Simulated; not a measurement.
Relaxation: ThGa2

input.yaml:

```yaml
crystal:
  lattice:
    - [4.21379847, 0.0, 0.0]
    - [-2.10689924, 3.6492546, 0.0]
    - [0.0, 0.0, 4.21776533]
  atoms:
    - { symbol: Th, position: [0.0, 0.0, 0.0] }
    - { symbol: Ga, position: [0.3333, 0.6667, 0.5] }
    - { symbol: Ga, position: [0.6666, 0.3333, 0.5] }
  symmetry: { tolerance: 0.0003 }
kpoints:
  mp_grid: { grid: [9, 9, 8], shift: [0, 0, 0] }
magnetization:
  spin_polarized: false
scf:
  occupations: { method: fermi_dirac }
  lower_state_search: "off"
hamiltonian:
  pseudopotentials: { kind: paw }
  xc: r2scan
basis:
  ecutwfc: 500
  fft_grid_basis: typed
relax:
  max_steps: 60
  cell: { p_target: 0.0 }
output:
  forces: true
  stress: true
  eigenvalues: true
  bader: true
  populations: true
  elf: true
  write_potential: true
  volumetric_format: npy
  dos:
    e_range: [-12, 8]
    de: 0.05
    projected: { site_lists: { Ga: [Ga], Th: [Th] } }
checkpoint:
  read: saved_state
```

Launch command:

```bash
dft run input.yaml --threads 2 --pin off --max-ram 2560MiB --backend cpu --events-out ev --progress --plain --runs-dir out
```

Origin of the cell: a database entry, scaled a little.

The smearing width isn't typed, so it takes its default of 0.1 eV.

The saved state is a converged single point of the same cell.

Steps («new basis» is an SCF on plane waves selected anew at the same cell):

```tsv
step	ΔF (meV/atom)	max force component (eV/Å)	P (GPa)	volume (Å³)	SCF iterations	step was
1	0.0	0.000	2.75	64.86	7	accepted
2	-0.3	0.000	-2.12	68.21	7	accepted
3	-5.1	0.000	-0.09	66.68	6	accepted
4	-5.1	0.000	0.01	66.61	5	accepted
5	-5.4	0.000	0.02	66.61	7	new basis
```

Step 1, with forces in eV/Å:

```xyz
3
Lattice="4.214 0.000 0.000 -2.107 3.649 0.000 0.000 0.000 4.218" Properties=species:S:1:pos:R:3:forces:R:3 pbc="T T T" step=1
Th    0.000    0.000    0.000    0.000    0.000    0.000
Ga    0.000    2.433    2.109    0.000    0.000    0.000
Ga    2.107    1.216    2.109    0.000    0.000    0.000
```

Step 2, with forces in eV/Å:

```xyz
3
Lattice="4.243 0.000 0.000 -2.121 3.674 0.000 0.000 0.000 4.376" Properties=species:S:1:pos:R:3:forces:R:3 pbc="T T T" step=2
Th    0.000    0.000    0.000    0.000    0.000    0.000
Ga    0.000    2.450    2.188    0.000    0.000    0.000
Ga    2.121    1.225    2.188    0.000    0.000    0.000
```

Step 5, with forces in eV/Å:

```xyz
3
Lattice="4.233 0.000 0.000 -2.117 3.666 0.000 0.000 0.000 4.292" Properties=species:S:1:pos:R:3:forces:R:3 pbc="T T T" step=5
Th    0.000    0.000    0.000    0.000    0.000    0.000
Ga    0.000    2.444    2.146    0.000    0.000    0.000
Ga    2.117    1.222    2.146    0.000    0.000    0.000
```

```yaml
Free_energy_lowered_by: 5.4 meV/atom
Volume_change: 2.70 %
Final_pressure: 0.02 GPa
Relaxation_steps_listed: 5
Gap_on_the_mesh: none (metal)
```

Caveats: no spin-orbit coupling, though heavy elements are present; the relaxation held the start's symmetry, so the end may be a saddle point.

It ran for 92 s of wall time on 2 CPU thread(s) of a shared host, from a saved density.
